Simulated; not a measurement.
SiC3 in space group P-4m2 (No. 115; C on 1a, C on 2g, Si on 1c) at seven volumes, the unnamed program at the PBEsol level (PAW), shape and atoms relaxed at each. One row is withheld.

| V (Å³/atom) | P (GPa) |
|---|---|
| 7.221 | ? |
| 7.459 | 20.06 |
| 7.697 | 9.29 |
| 7.935 | -0.01 |
| 8.173 | -8.04 |
| 8.411 | -14.98 |
| 8.649 | -20.96 |

Problem. Fit the shown pressures and predict the withheld one.

Solution. Third-order Birch–Murnaghan: P = (3/2)B₀(x^(7/2) − x^(5/2))[1 + (3/4)(B′ − 4)(x − 1)] with x = (V₀/V)^(2/3). Least squares on the six rows gives V₀ = 7.935 Å³/atom, B₀ = 287.7 GPa, B′ = 3.90. At V = 7.221, x = 1.0649 and P = 32.60 GPa. The run itself gave 32.53 GPa.

The start of the workflow was typed in or built on a structure type; neither database checked (COD, Materials Project) lists it. Whether it is the stable phase at ambient conditions was not checked. Symmetry was held in the PBEsol relaxation; whether a distortion lowers the energy is not shown. Its formation energy is positive at this level, so the cell may be metastable or incomplete.

Potentials: the earlier of the program's two PAW sets. The files were generated under PBE; for other functionals the program regenerates the frozen cores, and for LDA and PBEsol the local potential too.
